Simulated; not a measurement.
# Energy landscape of CrGe

4 relaxations of CrGe ended in 3 distinct structures. Level of theory: PBEsol (plane waves to 420 eV, PAW, scalar-relativistic).

```csv
#,space group,Pearson,type,E − E(lowest) (eV/atom),V (Å³/atom),coordination,runs ending here,spin order
1,P2₁3,cP8,–,0.00,12.98,–,1,ferromagnetic
2,Fm-3m,cF8,rock salt type,0.40,15.01,"Ge 6 (octahedral), Cr 6 (octahedral)",2,ferromagnetic
3,F-43m,cF8,zinc blende type,1.14,20.76,"Ge 4 (tetrahedral), Cr 4 (tetrahedral)",1,ferromagnetic
```

Coordination numbers (neighbours up to the widest gap in distance over summed covalent radii, below 1.35; n+m marks a second, longer set; metal–metal contacts left out). All are gapless at this level. P2₁3, cP8, ferromagnetic is the lowest of the structures calculated here.

Space group P2₁3 (No. 198); a = b = c = 4.700 Å, α = β = γ = 90.00°

| atom | site | symmetry | x | y | z |
|---|---|---|---|---|---|
| Cr | 4a | .3. | 0.1375 | 0.1375 | 0.1375 |
| Ge | 4a | .3. | 0.8454 | 0.8454 | 0.8454 |

Each run could gain symmetry but not lose that of its start, so entries can be saddle points. From databases, or of a type measured for this composition: P2₁3, cP8 (the crystal structure only; its ferromagnetic order is a result of this calculation, whereas measured CrGe is paramagnetic); the others are generated cells (placed on structure types, drawn at random, substituted or restacked) that were not matched to a known phase here. Each structure is listed in the lowest spin state found for it. Energies are at zero temperature and pressure, without zero-point motion. Each cell has its own k-point mesh; energy differences are given only to the digits this allows. Spin states reached: ferromagnetic; spin orders were not searched systematically.
